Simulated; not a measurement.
W$_{2}$H$_{2}$NO$_{2}$:
```
CELL_PARAMETERS angstrom
      2.81220     0.00000     0.00000
     -1.40610     2.43544     0.00000
      0.00000     0.00000    42.00000
ATOMIC_POSITIONS crystal
  H  0.33333 0.66667 0.40611
  O  0.33333 0.66667 0.42956
  W  0.66667 0.33333 0.46446
  N  0.00000 0.00000 0.50000
  W  0.33333 0.66667 0.53554
  O  0.66667 0.33333 0.57044
  H  0.66667 0.33333 0.59389
```
The layer is periodic in x and y and isolated along z.

Relaxed with PBE. Special points in fractions of this cell's reciprocal vectors: Γ (0.000, 0.000, 0.000); M (0.500, 0.000, 0.000); K (0.333, 0.333, 0.000).

List the band energies nearest the Fermi level at these points for PBE with spin–orbit coupling in a plane-wave PAW code.

In eV from the Fermi level; about four levels below and three above (degenerate sets whole), none deeper than 8.9 eV; points with the same levels are listed once.

```tsv
k	below	above
Γ	-0.26 -0.26 -0.25 -0.25 -0.23 -0.23	0.03 0.03 1.20 1.20
M	-4.31 -4.31 -3.07 -3.07	1.44 1.44 1.99 1.99
K	-0.55 -0.55 -0.31 -0.31	1.35 1.35 1.47 1.47
```

Space group P-3m1 (M2XT2 MXene (fcc sites)-type). The layer was typed in or built on a layer type; whether it exists free-standing was not checked. The cell was relaxed with PBE under the symmetry of its start; whether a distortion lowers the energy is not shown. The workflow began spin-polarised and lost its moments. No Hubbard U is applied.

Potentials: the later of the program's two PAW sets.
